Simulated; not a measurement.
KBr:
```
KBr
1.0
    0.00000     3.35276     3.35276
    3.35276     0.00000     3.35276
    3.35276     3.35276     0.00000
K Br
1 1
Direct
  0.00000   0.00000   0.00000
  0.50000   0.50000   0.50000
```

Relaxed with PBE.

Question: Give charges and volumes of the independent atoms from Bader basins, DFT-PBE with PAW potentials.

Answer: 

| atom | Bader charge (e) | Bader volume (Å³) |
|---|---|---|
| K1 | +0.83 | 23.5 |
| Br2 | -0.83 | 50.9 |

Space group Fm-3m (rock salt). The PBE relaxation kept the symmetry of its start; phonons on a q-mesh show no instability.

Potentials: the later of the program's two PAW sets.
